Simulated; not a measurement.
# Computed properties of ZnCu2SiTe4

ZnCu₂SiTe₄:
Space group I-42m (No. 121); a = b = 5.998 Å, c = 11.970 Å, α = β = γ = 90.00°

| atom | site | symmetry | x | y | z |
|---|---|---|---|---|---|
| Zn | 2a | -42m | 0.0000 | 0.0000 | 0.0000 |
| Si | 2b | -42m | 0.0000 | 0.0000 | 0.5000 |
| Cu | 4d | -4.. | 0.0000 | 0.5000 | 0.2500 |
| Te | 8i | ..m | 0.2393 | 0.2393 | 0.3721 |
(The calculation used a cell of 8 atoms; values per cell refer to that cell.)

Space group I-42m (No. 121); conventional cell a = 5.9984 Å, b = 5.9984 Å, c = 11.9704 Å, α = 90.00°, β = 90.00°, γ = 90.00°.

Method: HSE06 in a plane-wave PAW code. The cell and atoms are relaxed at this level. Other levels are named where they apply.

Cell and energy:

Volume per atom: 26.92 Å³
Density: 5.64 g/cm³

Electronic structure:

Band gap: 1.11 eV (indirect)
Valence-band maximum: at Γ
Conduction-band minimum: at X (2 equivalent valleys)
Smallest direct gap on the standard path: 1.16 eV

The workflow started from a Materials Project entry (that database holds measured and hypothetical structures alike); the Crystallography Open Database copy checked does not list it. Whether it is the stable phase at ambient conditions was not checked. The cell was relaxed with HSE06 under the symmetry of its start; its stability against distortions is not shown here. The run is not spin-polarised. The hybrid was solved on a coarse mesh, the path and, where they were found, the r²SCAN edge points; its band edges are the extreme levels among these. Spin–orbit coupling is left out wherever it is not named.

Potentials: the later of the program's two PAW sets.
